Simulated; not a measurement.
AlCl3:
```cif
data_Al4Cl12
_chemical_formula_sum 'Al4 Cl12'
_space_group_name_H-M_alt 'C2/m'
_space_group_IT_number 12
_space_group_name_Hall '-C 2y'
_cell_length_a 5.84500
_cell_length_b 10.11645
_cell_length_c 5.98787
_cell_angle_alpha 90.000
_cell_angle_beta 108.399
_cell_angle_gamma 90.000
loop_
_atom_site_label
_atom_site_type_symbol
_atom_site_symmetry_multiplicity
_atom_site_Wyckoff_symbol
_atom_site_fract_x
_atom_site_fract_y
_atom_site_fract_z
_atom_site_occupancy
Al1 Al 4 g 0.00000 0.16656 0.00000 1
Cl1 Cl 4 i 0.21914 0.00000 0.23328 1
Cl2 Cl 8 j 0.25212 0.32268 0.23134 1
```
(The calculation used a cell of 8 atoms; values per cell refer to that cell.)

Relaxed at zero pressure with LDA in a plane-wave PAW code.

Question: The volume is lowered by 6 % and shape and atoms relax at that volume. What pressure results, and how do the axes share the change?

Answer: 1.7 GPa; a -1.2 %, b -1.2 %, c -3.3 %; the energy rises by 6 meV/atom.

Question: Give the new structure.

Answer: 
Space group C2/m (No. 12); a = 5.774 Å, b = 9.993 Å, c = 5.790 Å, α = 90.00°, β = 109.03°, γ = 90.00°

| atom | site | symmetry | x | y | z |
|---|---|---|---|---|---|
| Al | 4g | 2 | 0.0000 | 0.1664 | 0.0000 |
| Cl | 4i | m | 0.2269 | 0.0000 | 0.2424 |
| Cl | 8j | 1 | 0.2529 | 0.3251 | 0.2389 |

The phase is kept; no other phase was compared at this pressure.

The first step of the workflow began from a Materials Project structure, measured or hypothetical; the Crystallography Open Database files this formula in space group No. 12, but the cells were not matched. Its standing as an ambient phase is unchecked. The cell was relaxed with LDA under the symmetry of its start; phonons on a q-mesh show no instability. A crystal of weakly bound layers computed without a dispersion correction: the cell and the soft elastic constants depend strongly on that.

Potentials: the later of the program's two PAW sets.
